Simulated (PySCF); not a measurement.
# Data sheet of the cation BrSi⁺ (SMILES [Si+]Br, charge +1, singlet)

```csv
quantity,value,level,conditions
highest occupied level,-15.34 eV,"B3LYP/def2-TZVPD, PySCF",[1]
highest occupied level,-15.56 eV,"PBE0/def2-TZVPD, PySCF",[1]
highest occupied level,-17.79 eV,"ωB97X/def2-TZVPD, PySCF",[1]
mean static polarisability,39.2 bohr³,"B3LYP/def2-TZVPD, PySCF",[1]
mean static polarisability,39.1 bohr³,"PBE0/def2-TZVPD, PySCF",[1]
mean static polarisability,39.0 bohr³,"ωB97X/def2-TZVPD, PySCF",[1]
orbital gap,5.71 eV,"B3LYP/def2-TZVPD, PySCF",[1]
orbital gap,6.10 eV,"PBE0/def2-TZVPD, PySCF",[1]
orbital gap,10.52 eV,"ωB97X/def2-TZVPD, PySCF",[1]
```

[1] gas phase, geometry B3LYP-D3(BJ)/def2-TZVP.

Each value carries the errors of the level beside it; levels differ from row to row.
